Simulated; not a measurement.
NiO (nearly rock salt) was relaxed and computed twice (plane waves, PAW), once with PBE and once with PBEsol.

|  | run 1 | run 2 |
|---|---|---|
| cell | a = 2.924 Å, b = 2.924 Å, c = 7.088 Å, α = 90.00°, β = 90.00°, γ = 120.00° | a = b = 2.9716 Å, c = 7.2310 Å, α = β = 90.00°, γ = 120.00° |
| gap (eV) | 0.73 | 0.94 |
| ΔH_f (eV/atom) | -0.60 | -0.61 |
| B₀ by P(V) fit (GPa) | 222 | 193 |
| electron conductivity mass (mₑ) | 0.90 | 0.95 |
| spin order, net moment (μB/atom) | antiferromagnetic; net 0.00 | antiferromagnetic; net 0.00 |

Problem. Which run used which functional?

Solution. Run 1 is PBEsol, run 2 is PBE.

Spin orders computed, not proven ground states: NiO, nearly rock salt with PBEsol antiferromagnetic; NiO, nearly rock salt with PBE antiferromagnetic. All cells were relaxed under the symmetry of their starts (and spin orders); stability against distortions was not tested throughout. Cells of antiferromagnets are given as chemical subcells. No Hubbard U is applied.

Potentials: the earlier of the program's two PAW sets. The files were generated under PBE; for other functionals the program regenerates the frozen cores, and for LDA and PBEsol the local potential too.

The program is a plane-wave DFT code.

Formation energies count from the lowest solids of the elements computed at the same level, not from gases.
